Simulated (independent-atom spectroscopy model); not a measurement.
# Angle-resolved photoemission from 1.3 nm Ag on GaN

Simulated: angle-resolved photoelectron peak ratio of a uniform film on a substrate, with effective attenuation lengths from TPP-2M inelastic mean free paths (nominal band gaps) corrected for elastic scattering by the single-scattering albedo, Dirac-Hartree-Slater cross sections, magic-angle geometry in the dipole approximation. Angles are from the surface normal. Film Ag (10.46 g/cm³) on GaN (6.15 g/cm³), photon energy 9251.7 eV, peaks Ag 2p3/2 (film) and Ga 2s (substrate).

Attenuation lengths: 5.36 nm for the film peak in the film, 7.00 nm for the substrate peak in the film and 9.61 nm in the substrate.

The ratio is R = R∞·[1 − exp(−d/(L_f cos θ))]/exp(−d/(L_s cos θ)), with L_f and L_s the first two lengths and R∞ = 3.086 the ratio of the bulk signals, which holds the third.

```tsv
emission angle (°)	film/substrate ratio
0	0.801
10	0.814
20	0.856
30	0.935
40	1.07
45	1.17
50	1.30
55	1.47
```
